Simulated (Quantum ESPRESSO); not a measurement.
```
MgCl2H4O2
1.0
    4.02557    -4.24077     0.00000
    4.02557     4.24077     0.00000
   -0.96167     0.00000     3.57600
Mg H Cl O
1 4 2 2
Cartesian
  0.00000   0.00000   0.00000
  2.47885  -1.60717   3.04361
  4.61062   1.60717   0.53239
  4.61062  -1.60717   0.53239
  2.47885   1.60717   3.04361
  5.85762   0.00000   1.36786
  1.23186   0.00000   2.20814
  4.02557  -2.19587   0.00000
  4.02557   2.19587   0.00000
```
Geometry: a computed entry of the Materials Project; it was not checked against measured cells. It is MgH4(ClO)2 in C2/m; whether this form has been observed was not checked. Stability against distortions was not tested. Forces on the atoms reach 0.15 eV/Å at this level.

A lattice sum over point charges, one formal value an element (Mg +2, H +1, Cl -1, O -2), with no Sternheimer factor, costs far less than a self-consistent run. Taken along the main axis of each site's self-consistent tensor, it gives:

```json
[
 {"site": "Mg (atom 1)", "V along that axis, point charges (a.u.)": "-0.069"},
 {"site": "H (atoms 2, 3, 4, 5)", "V along that axis, point charges (a.u.)": "-0.590"},
 {"site": "Cl (atoms 6, 7)", "V along that axis, point charges (a.u.)": "-0.014"},
 {"site": "O (atoms 8, 9)", "V along that axis, point charges (a.u.)": "-0.333"}
]
```

How do the values of the PAW reconstruction of the field gradient on a scalar-relativistic PBE ground state (a modified build of Quantum ESPRESSO, JTH datasets) compare?


```
site  Vzz, PAW (a.u.)  PAW over point charges
----  ---------------  ----------------------
Mg             -0.241                     3.5
H               0.360                    -0.6
Cl             -0.342                      24
O              -1.590                     4.8
```
Along that axis the sign differs on H.  Cores are frozen. Against all-electron runs on small test molecules, this scheme's |Vzz| missed by −3 to +1 % on H, −3 to −9 % on Cl, −2 to +6 % on O. Mg had no test against all-electron runs.
